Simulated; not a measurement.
SiGe:
Space group I-4m2 (No. 119); a = 3.962 Å, b = 3.962 Å, c = 28.053 Å, α = 90.00°, β = 90.00°, γ = 90.00°

```csv
atom,site,symmetry,x,y,z
Si,4e,2mm.,0.0000,0.0000,0.0956
Si,4f,2mm.,0.5000,0.0000,0.0479
Si,2b,-4m2,0.0000,0.0000,0.5000
Ge,4f,2mm.,0.0000,0.5000,0.1455
Ge,4e,2mm.,0.0000,0.0000,0.3022
Ge,2d,-4m2,0.5000,0.0000,0.2500
```
(The calculation used a cell of 10 atoms; values per cell refer to that cell.)

Relaxed at zero pressure with DFT-PBE with PAW potentials.

The volume is lowered by 6 % and shape and atoms relax at that volume. What pressure results, and how do the axes share the change?

5.3 GPa; a -2.0 %, b -2.0 %, c -2.1 %; the energy rises by 21 meV/atom.

The gap sampled on the k-mesh is 0.33 eV before. And after?

0.23 eV.

Give the new structure.


Space group I-4m2 (No. 119); a = b = 3.883 Å, c = 27.463 Å, α = β = γ = 90.00°

| atom | site | symmetry | x | y | z |
|---|---|---|---|---|---|
| Si | 4e | 2mm. | 0.0000 | 0.0000 | 0.0957 |
| Si | 4f | 2mm. | 0.5000 | 0.0000 | 0.0480 |
| Si | 2b | -4m2 | 0.0000 | 0.0000 | 0.5000 |
| Ge | 4f | 2mm. | 0.0000 | 0.5000 | 0.1456 |
| Ge | 4e | 2mm. | 0.0000 | 0.0000 | 0.3021 |
| Ge | 2d | -4m2 | 0.5000 | 0.0000 | 0.2500 |

The phase is kept; no other phase was compared at this pressure.

The start of the workflow was typed in or built on a structure type; neither database checked (COD, Materials Project) lists it. Whether it is the stable phase at ambient conditions was not checked. Symmetry was held in the PBE relaxation; whether a distortion lowers the energy is not shown. Spin–orbit coupling is left out wherever it is not named.

Potentials: the earlier of the program's two PAW sets.
